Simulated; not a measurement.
Values for one crystal, relaxed and computed with PBEsol (plane waves, PAW); other levels are named.

```yaml
volume_per_atom: 35.42 Å³
band_gap: 1.83 eV (direct)
Pressure derivative B′: 4.7
Poisson's ratio: 0.32
Hole effective mass with spin–orbit coupling: 0.12 mₑ (isotropic)
conduction_band_minimum: at R
Bulk modulus (Birch–Murnaghan fit): 24.9 GPa
```

**Question.** Which of these materials gives this?
A. CsPbCl3, cubic perovskite
B. GaN, rock salt
C. NaH, rock salt
D. Na2S, anti-fluorite

**Answer.** A, CsPbCl3, cubic perovskite

Space group Pm-3m (cubic perovskite). This is a known high-temperature phase of the composition, computed here at zero pressure and temperature. Symmetry was held in the PBEsol relaxation; its stability against distortions is not shown here. Spin–orbit coupling is left out wherever it is not named.

Potentials: the later of the program's two PAW sets.
